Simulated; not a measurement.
Input file for the program:

Input:
```yaml
crystal:
  lattice:
    - [-2.1897313879, 2.1897313879, 5.1078201514]
    - [2.1897313879, -2.1897313879, 5.1078201514]
    - [2.1897313879, 2.1897313879, -5.1078201514]
  atoms:
    - { symbol: La, position: [0.0, 0.0, 0.0] }
    - { symbol: Si, position: [0.6157442715, 0.6157442715, 0.0] }
    - { symbol: Si, position: [0.3842557285, 0.3842557285, 0.0] }
    - { symbol: Au, position: [0.75, 0.25, 0.5] }
    - { symbol: Au, position: [0.25, 0.75, 0.5] }
kpoints:
  mp_grid: { grid: [13, 13, 13] }
hamiltonian:
  xc: r2scan
  pseudopotentials: { kind: paw }
scf:
  occupations: { method: gaussian, width: 0.05 }
relax:
  f_tol: 0.01
  max_steps: 60
  cell: { stress_tol: 0.015 }
output: { eigenvalues: true }
```

Output (shortened):

```
Pseudopotential: La, paw, valence charge 11
Pseudopotential: Si, paw, valence charge 4
Pseudopotential: Au, paw, valence charge 19
Functional definition: r2SCAN
Crystal: 5 atoms, lattice volume = 97.966 Å³
Basis set: ecut = 500 eV, 2467 PW (Γ), exchange–correlation on 180×180×180 points (64 copies of the dense FFT grid, shifted against one another)
Bands: 35, of which v1, the nominal top of the filled ones, is band 29 counted from 1 (28 counted from 0)
Symmetry: 16 space group operations
Space group: I4/mmm (ITA 139), of the structure as read, at distance tolerance 4.6e-5 Å
k-points: 196 of 2197
SCF iter   1: F=—  HF=-33873.262850 eV  |F-HF|=—  |Δ(HF+E_count)|=         —  Δρ=1.18e-2  dr2=2.78e-1  dr2_τ=4.08e-2  ethr=1.77e-3  ⟨swp⟩=6.1  Hψ=28111  notcnv=0
preconditioner: auto → Kerker (q_TF=auto, 2.493 Å⁻¹)
SCF iter   2: F=—  HF=-33873.301157 eV  |F-HF|=—  |Δ(HF+E_count)|=   3.83e-2  Δρ=4.87e-3  dr2=6.20e-2  dr2_τ=4.15e-3  ethr=4.87e-4  ⟨swp⟩=3.4  Hψ=12659  notcnv=0  defer=389
SCF iter   3: F=—  HF=-33873.292751 eV  |F-HF|=—  |Δ(HF+E_count)|=   8.41e-3  Δρ=1.89e-3  dr2=8.18e-3  dr2_τ=2.30e-4  ethr=1.09e-4  ⟨swp⟩=4.1  Hψ=11207  notcnv=0  defer=395
SCF iter   4: F=—  HF=-33873.292149 eV  |F-HF|=—  |Δ(HF+E_count)|=   6.03e-4  Δρ=5.23e-4  dr2=5.43e-4  dr2_τ=9.01e-6  ethr=1.43e-5  ⟨swp⟩=3.5  Hψ=12062  notcnv=0  defer=396
SCF iter   5: F=—  HF=-33873.292144 eV  |F-HF|=—  |Δ(HF+E_count)|=   4.38e-6  Δρ=1.62e-4  dr2=3.79e-5  dr2_τ=2.53e-6  ethr=9.53e-7  ⟨swp⟩=2.1  Hψ=10416  notcnv=0  defer=393
SCF iter   6: F=—  HF=-33873.292120 eV  |F-HF|=—  |Δ(HF+E_count)|=   2.45e-5  Δρ=3.96e-5  dr2=2.53e-6  dr2_τ=1.24e-7  ethr=6.64e-8  ⟨swp⟩=2.0  Hψ=10274  notcnv=0  defer=391
SCF iter   7: F=—  HF=-33873.292120 eV  |F-HF|=—  |Δ(HF+E_count)|=   5.53e-7  Δρ=1.25e-5  dr2=3.64e-7  dr2_τ=4.92e-9  ethr=4.44e-9  ⟨swp⟩=2.0  Hψ=10267  notcnv=0  defer=391
SCF iter   8: F=-33873.292121 eV  HF=-33873.292121 eV  |F-HF|=8.25e-9  |Δ(HF+E_count)|=   4.81e-8  Δρ=3.62e-6  dr2=2.94e-8  dr2_τ=1.09e-9  ethr=1.75e-10  ⟨swp⟩=11.6  Hψ=32834  notcnv=0
SCF 1 converged in 8 iterations: F = -33873.292121 eV  dr2 = 2.94e-8
relax step   1: F+E_penalty+E_count = -33873.29212052 eV  Δ(F+E_penalty+E_count) = +0.000e0 eV  max|allowed force component| = 2.498e-2 eV/Å  Δτ_max = 0.0000 Å  P = +0.033 GPa  Ω = 97.966 Å³  (8 SCF iters, dr2 threshold 1.00e-7 eV, accepted)
Crystal: 5 atoms, lattice volume = 98.017 Å³
Basis set: ecut = 500 eV, 2483 PW (Γ), exchange–correlation on 180×180×180 points (64 copies of the dense FFT grid, shifted against one another)
iter 1 solved again at ethr=1.08e-7 eV; its pass at ethr=3.10e-3 eV (dr2=6.18e-5 eV) is discarded
SCF iter   1: F=—  HF=-33873.292142 eV  |F-HF|=—  |Δ(HF+E_count)|=         —  Δρ=1.24e-4  dr2=6.09e-5  dr2_τ=4.48e-5  ethr=1.08e-7  ⟨swp⟩=2.6  Hψ=35718  notcnv=0
preconditioner: auto → Kerker (q_TF=auto, 2.493 Å⁻¹)
SCF iter   2: F=—  HF=-33873.292193 eV  |F-HF|=—  |Δ(HF+E_count)|=   5.05e-5  Δρ=7.56e-5  dr2=2.19e-5  dr2_τ=4.36e-7  ethr=1.07e-7  ⟨swp⟩=2.2  Hψ=9443  notcnv=0
SCF iter   3: F=—  HF=-33873.292152 eV  |F-HF|=—  |Δ(HF+E_count)|=   4.10e-5  Δρ=2.82e-5  dr2=3.55e-6  dr2_τ=2.23e-7  ethr=3.84e-8  ⟨swp⟩=2.1  Hψ=9636  notcnv=0
SCF iter   4: F=—  HF=-33873.292151 eV  |F-HF|=—  |Δ(HF+E_count)|=   5.06e-7  Δρ=1.17e-5  dr2=1.57e-7  dr2_τ=4.17e-9  ethr=6.23e-9  ⟨swp⟩=2.0  Hψ=9880  notcnv=0
SCF iter   5: F=-33873.292151 eV  HF=-33873.292151 eV  |F-HF|=4.92e-9  |Δ(HF+E_count)|=   5.36e-8  Δρ=3.00e-6  dr2=1.98e-8  dr2_τ=1.79e-9  ethr=6.84e-11  ⟨swp⟩=5.7  Hψ=28031  notcnv=0
SCF 2 converged in 5 iterations: F = -33873.292151 eV  dr2 = 1.98e-8
relax step   2: F+E_penalty+E_count = -33873.29215135 eV  Δ(F+E_penalty+E_count) = -3.083e-5 eV  max|allowed force component| = 9.318e-3 eV/Å  Δτ_max = 0.0014 Å  P = -0.015 GPa  Ω = 98.017 Å³  energy of the carried Pulay correction = -1.277e-5 eV  (5 SCF …
Crystal: 5 atoms, lattice volume = 97.990 Å³
iter 1 solved again at ethr=9.73e-9 eV; its pass at ethr=3.10e-3 eV (dr2=5.55e-6 eV) is discarded
SCF iter   1: F=—  HF=-33873.292188 eV  |F-HF|=—  |Δ(HF+E_count)|=         —  Δρ=6.68e-5  dr2=7.12e-6  dr2_τ=4.35e-6  ethr=9.73e-9  ⟨swp⟩=2.1  Hψ=35548  notcnv=0
preconditioner: auto → Kerker (q_TF=auto, 2.493 Å⁻¹)
SCF iter   2: F=—  HF=-33873.292193 eV  |F-HF|=—  |Δ(HF+E_count)|=   4.81e-6  Δρ=2.41e-5  dr2=7.76e-7  dr2_τ=1.48e-7  ethr=9.73e-9  ⟨swp⟩=2.0  Hψ=9942  notcnv=0
SCF iter   3: F=—  HF=-33873.292162 eV  |F-HF|=—  |Δ(HF+E_count)|=   3.07e-5  Δρ=1.15e-5  dr2=1.77e-7  dr2_τ=5.53e-9  ethr=1.36e-9  ⟨swp⟩=2.5  Hψ=8949  notcnv=0
SCF iter   4: F=—  HF=-33873.292162 eV  |F-HF|=—  |Δ(HF+E_count)|=   1.66e-8  Δρ=2.21e-6  dr2=5.01e-9  dr2_τ=1.76e-10  ethr=3.11e-10  ⟨swp⟩=2.0  Hψ=10091  notcnv=0
SCF iter   5: F=-33873.292162 eV  HF=-33873.292162 eV  |F-HF|=8.73e-11  |Δ(HF+E_count)|=  6.91e-10  Δρ=6.46e-7  dr2=5.86e-10  dr2_τ=4.06e-11  ethr=2.39e-12  ⟨swp⟩=5.0  Hψ=27415  notcnv=0
SCF 3 converged in 5 iterations: F = -33873.292162 eV  dr2 = 5.86e-10
relax step   3: F+E_penalty+E_count = -33873.29216205 eV  Δ(F+E_penalty+E_count) = -1.070e-5 eV  max|allowed force component| = 2.029e-3 eV/Å  Δτ_max = 0.0006 Å  P = +0.022 GPa  Ω = 97.990 Å³  energy of the carried Pulay correction = -5.946e-6 eV  (5 SCF …
Crystal: 5 atoms, lattice volume = 98.007 Å³
iter 1 solved again at ethr=3.59e-9 eV; its pass at ethr=3.10e-3 eV (dr2=2.05e-6 eV) is discarded
SCF iter   1: F=—  HF=-33873.292157 eV  |F-HF|=—  |Δ(HF+E_count)|=         —  Δρ=3.53e-5  dr2=2.58e-6  dr2_τ=2.00e-6  ethr=3.59e-9  ⟨swp⟩=2.1  Hψ=35665  notcnv=0
preconditioner: auto → Kerker (q_TF=auto, 2.493 Å⁻¹)
SCF iter   2: F=—  HF=-33873.292159 eV  |F-HF|=—  |Δ(HF+E_count)|=   2.38e-6  Δρ=1.21e-5  dr2=3.30e-7  dr2_τ=4.95e-8  ethr=3.59e-9  ⟨swp⟩=2.0  Hψ=9791  notcnv=0
SCF iter   3: F=—  HF=-33873.292159 eV  |F-HF|=—  |Δ(HF+E_count)|=   3.75e-8  Δρ=6.03e-6  dr2=8.09e-8  dr2_τ=2.35e-9  ethr=5.78e-10  ⟨swp⟩=2.2  Hψ=8277  notcnv=0
SCF iter   4: F=—  HF=-33873.292159 eV  |F-HF|=—  |Δ(HF+E_count)|=   1.10e-8  Δρ=1.42e-6  dr2=2.66e-9  dr2_τ=8.70e-11  ethr=1.42e-10  ⟨swp⟩=2.1  Hψ=9772  notcnv=0
SCF iter   5: F=-33873.292159 eV  HF=-33873.292159 eV  |F-HF|=9.46e-11  |Δ(HF+E_count)|=  7.28e-12  Δρ=4.37e-7  dr2=3.42e-10  dr2_τ=2.01e-11  ethr=2.67e-12  ⟨swp⟩=4.4  Hψ=24617  notcnv=0
SCF 4 converged in 5 iterations: F = -33873.292159 eV  dr2 = 3.42e-10
relax step   4: F+E_penalty+E_count = -33873.29215920 eV  Δ(F+E_penalty+E_count) = +2.850e-6 eV  max|allowed force component| = 7.699e-5 eV/Å  Δτ_max = 0.0001 Å  P = -0.001 GPa  Ω = 98.007 Å³  energy of the carried Pulay correction = -1.030e-5 eV  (5 SCF …
Crystal: 5 atoms, lattice volume = 98.007 Å³
iter 1 solved again at ethr=1.97e-7 eV; its pass at ethr=3.10e-3 eV (dr2=1.12e-4 eV) is discarded
SCF iter   1: F=—  HF=-33873.291740 eV  |F-HF|=—  |Δ(HF+E_count)|=         —  Δρ=2.09e-4  dr2=7.61e-7  dr2_τ=2.21e-9  ethr=1.97e-7  ⟨swp⟩=3.3  Hψ=45920  notcnv=0
preconditioner: auto → Kerker (q_TF=auto, 2.493 Å⁻¹)
SCF iter   2: F=—  HF=-33873.292043 eV  |F-HF|=—  |Δ(HF+E_count)|=   3.03e-4  Δρ=1.06e-4  dr2=1.89e-7  dr2_τ=2.55e-6  ethr=1.33e-9  ⟨swp⟩=2.0  Hψ=12251  notcnv=0
SCF iter   3: F=—  HF=-33873.292170 eV  |F-HF|=—  |Δ(HF+E_count)|=   1.27e-4  Δρ=2.65e-6  dr2=1.33e-9  dr2_τ=1.67e-9  ethr=3.32e-10  ⟨swp⟩=2.0  Hψ=10890  notcnv=0
SCF iter   4: F=—  HF=-33873.292170 eV  |F-HF|=—  |Δ(HF+E_count)|=   6.86e-8  Δρ=6.35e-7  dr2=4.08e-10  dr2_τ=2.76e-11  ethr=2.34e-12  ⟨swp⟩=2.0  Hψ=11273  notcnv=0
SCF iter   5: F=—  HF=-33873.292170 eV  |F-HF|=—  |Δ(HF+E_count)|=  7.28e-10  Δρ=2.03e-7  dr2=7.35e-11  dr2_τ=1.84e-12  ethr=1.00e-12  ⟨swp⟩=2.0  Hψ=10617  notcnv=0
SCF iter   6: F=—  HF=-33873.292170 eV  |F-HF|=—  |Δ(HF+E_count)|=  3.64e-11  Δρ=1.03e-7  dr2=2.25e-11  dr2_τ=1.07e-12  ethr=1.00e-12  ⟨swp⟩=1.0  Hψ=6860  notcnv=0
SCF iter   7: F=-33873.292170 eV  HF=-33873.292170 eV  |F-HF|=0.00e0  |Δ(HF+E_count)|=    0.00e0  Δρ=3.01e-8  dr2=2.14e-12  dr2_τ=6.13e-14  ethr=1.00e-12  ⟨swp⟩=5.0  Hψ=30774  notcnv=0
SCF 5 converged in 7 iterations: F = -33873.292170 eV  dr2 = 2.14e-12
relax step   5: F+E_penalty+E_count = -33873.29217001 eV  Δ(F+E_penalty+E_count) = -1.081e-5 eV  max|allowed force component| = 7.699e-5 eV/Å  Δτ_max = 0.0000 Å  P = -0.001 GPa  Ω = 98.007 Å³  stress off target by 1.10e-3 GPa  SCF on the basis re-selected at …
basis re-selected at this cell: Δ(F+E_penalty+E_count) = -1.081e-5 eV, ΔP = +0.000 GPa vs the last step
the relaxation is at rest under the 16 symmetry operations that the run kept from its start: a minimum is not shown …
SCF converged after 7 iterations
Free energy (F): -33873.292170 eV
Harris-Foulkes:  -33873.292170 eV  (|F-HF|=0.00e0)
Internal energy: -33873.290456 eV  (E = F + TS)
E sigma→0 (E₀):  -33873.291313 eV
Entropy (-TS):   -0.001714 eV (-0.343 meV/atom)
Fermi energy:    14.739265 eV
--- Per-component energies (eV) ---
  E_band       = -656.094694
  E_kinetic    = 1483.513398
  E_local      = -5799.629520  (includes V_loc(G=0)·N_el)
  E_nonlocal   = 288.067141
  E_hartree    = 2505.282731
  E_xc         = -674.740406
  E_vxc        = -879.941246  (∫ρ·V_xc dr)
  E_paw        = -25935.657715  (= ΣΔE_a)
  E_vpaw       = -813.839082  (= ΣTr[D̂ρ^β])
  E_aug_tail   = 0.001619  (compensation charges beyond the density's cutoff)
  E_vtau       = 55.167569  (kinetic-family band-sum trace: ∫τ·v_τ [+ j·A + Jᵃ·Aᵃ] dr)
  E_ewald      = -5739.690703
  E_core_change = -0.437001  (= ΣΔE_core)
  E_smearing   = -0.001714  (= −TS)
  E_closure    = 0.000000  (closes the sum)
  Σ components = -33873.292170   (vs F -33873.292170, Δ=0.00e0)
  [band-id]    e_kinetic+e_local+e_nonlocal+2·e_hartree+e_vxc+e_vpaw+e_augmentation_tail+e_vtau = -656.094658   (vs E_band -656.094694, Δ=3.58e-5)
--- Forces (eV/Å), atoms counted from 1 ---
  atom   1  La     0.00000000     0.00000000     0.00000000
  atom   2  Si     0.00000000     0.00000000    -0.00007699
  atom   3  Si     0.00000000     0.00000000     0.00007699
  atom   4  Au     0.00000000     0.00000000     0.00000000
  atom   5  Au     0.00000000     0.00000000     0.00000000
  max |Σ_I F_I| component: 4.16e-17 eV/Å
--- Stress (GPa, compression-positive) ---
       -0.000282       0.000000       0.000000
        0.000000      -0.000282       0.000000
        0.000000       0.000000      -0.001102
  P = ⅓ Tr σ = -0.0006 GPa (-0.006 kbar)
--- Band table (eV; the first three rows and the last of 196) ---
  k-point 0: bands = ["-94.0038", "-94.0009", "-44.8593", "-44.8593", "-44.8434", "-44.8340", "-44.8100", "-44.8100", "-19.2256", "-2.6273", "-2.4842", "-2.4842", "3.0000", "5.8164", "7.2090", "7.9998", "8.2116", "8.2116", "9.5558", "9.5558", "9.7155", …
  k-point 1: bands = ["-94.0037", "-94.0010", "-44.8596", "-44.8562", "-44.8431", "-44.8342", "-44.8132", "-44.8098", "-19.2241", "-2.6247", "-2.5071", "-2.4951", "3.1161", "5.8525", "7.2906", "7.9854", "8.2203", "8.2720", "9.3951", "9.5400", "9.6858", …
  k-point 2: bands = ["-94.0035", "-94.0012", "-44.8604", "-44.8477", "-44.8423", "-44.8350", "-44.8218", "-44.8091", "-19.2202", "-2.6177", "-2.5630", "-2.5251", "3.4306", "5.9506", "7.4185", "7.9647", "8.3447", "8.4451", "9.0858", "9.3705", "9.6450", …
  k-point 195: bands = ["-94.0037", "-94.0010", "-44.8586", "-44.8586", "-44.8433", "-44.8341", "-44.8108", "-44.8108", "-19.2227", "-2.7297", "-2.4942", "-2.4738", "4.2716", "4.4303", "7.6644", "8.0180", "8.0753", "8.1069", "8.9031", "9.2422", "9.3881", …
--- Relaxed structure (4 steps of the walk, 4 accepted, 1 SCFs on fresh bases) ---
  F+E_penalty+E_count = -33873.29217001 eV   max|allowed force component| = 7.699e-5 eV/Å   (the final SCF, on the basis selected at the relaxed cell)
  cell:  # Å, volume = 98.0073 Å³
    - [-2.1905892456932086, 2.1905892456932086, 5.105950067277021]
    - [2.1905892456932086, -2.1905892456932086, 5.105950067277021]
    - [2.1905892456932086, 2.1905892456932086, -5.105950067277021]
  atoms:
    - { symbol: La, position: [0.0, 0.0, 0.0] }
    - { symbol: Si, position: [0.6159253390048782, 0.6159253390048782, 0.0] }
    - { symbol: Si, position: [0.38407466099512166, 0.38407466099512166, 0.0] }
    - { symbol: Au, position: [0.75, 0.24999999999999997, 0.5] }
    - { symbol: Au, position: [0.24999999999999997, 0.75, 0.5] }
```

Cost: about 7 core-minutes (a rough figure) on shared cores.

The workflow started from a Materials Project entry (that database holds measured and hypothetical structures alike); the Crystallography Open Database files this formula in space group No. 139, but the cells were not matched. Its standing as an ambient phase is unchecked. The cell was relaxed with r²SCAN under the symmetry of its start; whether a distortion lowers the energy is not shown. Scalar-relativistic: spin–orbit coupling is off unless named, which matters more the heavier the elements.

Potentials: the later of the program's two PAW sets.

The program is a plane-wave DFT code.
